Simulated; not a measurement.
A starting guess for Ce:

```
CELL_PARAMETERS angstrom
      0.00000     2.58000     2.58000
      2.58000     0.00000     2.58000
      2.58000     2.58000     0.00000
ATOMIC_POSITIONS crystal
  Ce 0.00000 0.00000 0.00000
```
Starting moments (μB, in the order of the atoms Ce): 1.0.

What pressure does LDA (plane waves, PAW) find here?

-9.6 GPa.

Cell and atoms are relaxed under the start's symmetry. What changes?

The volume shrinks by 32.8 % and the energy changes by -483 meV/atom; space group Fm-3m. Structure at the end of this first relaxation, on a coarse k-mesh:
```
CELL_PARAMETERS angstrom
      0.00000     2.26022     2.26022
      2.26022     0.00000     2.26022
      2.26022     2.26022     0.00000
ATOMIC_POSITIONS crystal
  Ce 0.00000 0.00000 0.00000
```

The cell was relaxed with LDA under the symmetry of its start. The workflow began spin-polarised and lost its moments. The 4f shell is in the valence. No Hubbard U is applied. Scalar-relativistic: spin–orbit coupling is off unless named, which matters more the heavier the elements.

Potentials: the earlier of the program's two PAW sets. The files were generated under PBE; for other functionals the program regenerates the frozen cores, and for LDA and PBEsol the local potential too.
